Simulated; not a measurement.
Values for one crystal, relaxed and computed with HSE06 (plane waves, PAW); other levels are named.

| Item | Result |
|---|---|
| Volume per atom | 19.93 Å³ |
| Band gap | 8.74 eV (indirect) |
| Smallest direct gap on the standard path | 8.84 eV |
| Pressure derivative B′ | 4.8 |
| Bulk modulus (Birch–Murnaghan fit) | 57.5 GPa |
| Conduction-band minimum | at Γ |
| Gap with spin–orbit coupling | 8.72 eV (at the special points and the edges found without it) |

Question: Which compound is it?
A) GaN, P6_3mc (Ga on 2a, Ga on 2b, N on 2a, N on 2b)
B) LiCl, rock salt
C) BaF2, fluorite
D) AgI, zinc blende

Answer: C, BaF2, fluorite

Space group Fm-3m (fluorite). The HSE06 relaxation kept the symmetry of its start. The hybrid was solved on a coarse mesh, the path and, where they were found, the r²SCAN edge points; its band edges are the extreme levels among these. Spin–orbit coupling is left out wherever it is not named.

Potentials: the later of the program's two PAW sets.
